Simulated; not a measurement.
Here is the system:

CdSe (rock salt, space group No. 225), a = b = c = 5.737 Å, α = β = γ = 90.00°; the cell used has 2 atoms.

This is the PBE-relaxed structure.

### Question
All from PBE (plane waves, PAW), unless another level is named. Predict the electronic character.

### Answer
metallic (no gap).

### Question
Predict the formation energy from the elements (no fitted shifts).

### Answer
-0.48 eV/atom.

### Question
What about the density of states at the Fermi level?

### Answer
0.20 states/eV per atom (mean over ±0.08 eV).

Space group Fm-3m (rock salt). This is a known high-pressure phase of the composition, computed here at zero pressure and temperature. Symmetry was held in the PBE relaxation; whether a distortion lowers the energy is not shown. The references are the lowest solids computed at this level, not always the standard phases. Spin–orbit coupling is left out wherever it is not named.

Potentials: the later of the program's two PAW sets.
